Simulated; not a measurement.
YPd3 (Cu3Au type), relaxed and computed with several functionals (plane waves, PAW).

```csv
functional,a (Å),ΔH_f (eV/atom)
LDA,___,___
PBEsol,4.057,-0.86
r²SCAN,4.095,-0.90
```

Task: Some entries are withheld; supply them.

Result: 
- LDA, a (Å): 4.016
- LDA, ΔH_f (eV/atom): -0.89

Standing as an ambient phase not checked: YPd3, Cu3Au type. All cells were relaxed under the symmetry of their starts (and spin orders); stability against distortions was not tested throughout. Rows with no word on spin ran without spin polarisation. Scalar-relativistic: spin–orbit coupling is off unless named, which matters more the heavier the elements.

Potentials: the later of the program's two PAW sets.

The program is a plane-wave DFT code.

Formation energies count from the lowest solids of the elements computed at the same level, not from gases.
